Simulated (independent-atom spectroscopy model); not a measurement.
**X-ray reflectivity of MgF₂ / ZrO₂ / SiO₂ / GaN**

Model calculation of the specular X-ray reflectivity by Parratt recursion with Névot-Croce roughness and Henke factors; no beam divergence or background; θ is the grazing angle of incidence, not 2θ. Photon energy 17479.3 eV; layers from the top.

| layer | density (g/cm³) | thickness (nm) | roughness of its top (nm) |
| --- | --- | --- | --- |
| MgF₂ | 2.88 | 10.6 | 0.5 |
| ZrO₂ | 4.99 | 5.79 | 0.7 |
| SiO₂ | 2.16 | 4.04 | 0.44 |
| GaN | 6.15 | substrate | 0.13 |

(θ (°), log₁₀ R): (0.070, 0.00), (0.090, 0.00), (0.110, -0.01), (0.130, -0.05), (0.150, -0.25), (0.170, -1.01), (0.190, -1.37), (0.210, -1.12), (0.230, -1.17), (0.250, -1.50), (0.270, -2.09), (0.290, -2.36), (0.310, -2.17), (0.330, -2.26), (0.350, -2.73), (0.370, -3.75), (0.390, -3.03), (0.410, -2.74), (0.430, -2.82), (0.450, -3.26), (0.470, -4.43), (0.490, -4.03), (0.510, -3.71), (0.530, -4.02), (0.550, -6.05), (0.570, -4.01), (0.590, -3.58), (0.610, -3.55), (0.630, -3.82), (0.650, -4.28), (0.670, -4.09), (0.690, -3.80), (0.710, -3.80), (0.730, -4.06), (0.750, -4.46), (0.770, -4.29), (0.790, -4.02), (0.810, -4.00), (0.830, -4.20), (0.850, -4.57), (0.870, -4.67), (0.890, -4.49), (0.910, -4.50), (0.930, -4.78), (0.950, -5.35), (0.970, -5.25), (0.990, -4.92), (1.010, -4.90), (1.030, -5.17), (1.050, -5.44)

The reflectivity stays below one half from 0.17° on. Away from its ends the grid shows 9 minima deeper than 0.02 in log₁₀ R, and log₁₀ R is -5.4 at 1.05°.
